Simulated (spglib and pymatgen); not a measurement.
**InCl: a form to analyse**

InCl: orthorhombic, a = 4.3269 Å, b = 12.2153 Å, c = 4.4337 Å, α = 90.00°, β = 90.00°, γ = 90.00°.

Problem. Compute d for (1 0 -1) and (110) and their interplanar angle.

Solution. d(1 0 -1) = 3.097 Å, d(110) = 4.079 Å, angle between normals 47.6°; both lie in the zone [1 -1 1].

Problem. Compute d for (131) and (2 2 -1) and their interplanar angle.

Solution. d(131) = 2.465 Å, d(2 2 -1) = 1.853 Å, angle between normals 63.9°; both lie in the zone [-5 3 -4].

Problem. Compute d for (3 -2 1) and (-1 0 3) and their interplanar angle.

Solution. d(3 -2 1) = 1.338 Å, d(-1 0 3) = 1.399 Å, angle between normals 90.8°; both lie in the zone [-3 -5 -1].

Structure: Materials Project mp-571555, relaxed with DFT. Analysis: spglib and pymatgen, 0.01 Å.
